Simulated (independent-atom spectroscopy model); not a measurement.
## Sr₂FeH₆: X-ray fluorescence

Material: Sr₂FeH₆, density 3.863 g/cm³ (from a DFT-relaxed cell). Calculated with the Sherman equation for a thick sample under monochromatic light: primary fluorescence only, ideal detector. Only a fixed set of main lines is modelled (Kα, Kβ; from Sc Lℓ, Lη, Lα, Lβ1-4,6,15, Lγ1-3; from Gd Mα and Mβ, which are rough), and Siegbahn partners within 80 eV are merged at their weighted mean. Lines under 1 keV or 0.3 % are left out.

Conditions: 12 keV photons, incidence 60°, take-off 40° from the surface.

```csv
energy (keV),assignment,relative intensity,depth (μm)
1.806,"Sr Lα1,2",0.92,1.4
1.872,Sr Lβ1,0.48,1.5
6.400,"Fe Kα1,2",100.0,7.9
7.058,"Fe Kβ1,3",16.6,9.7
```

The depth is the 1/e sampling depth of each line in this geometry.

No peak is listed for H: its lines are not excited, lie outside the range or fall under the cut.
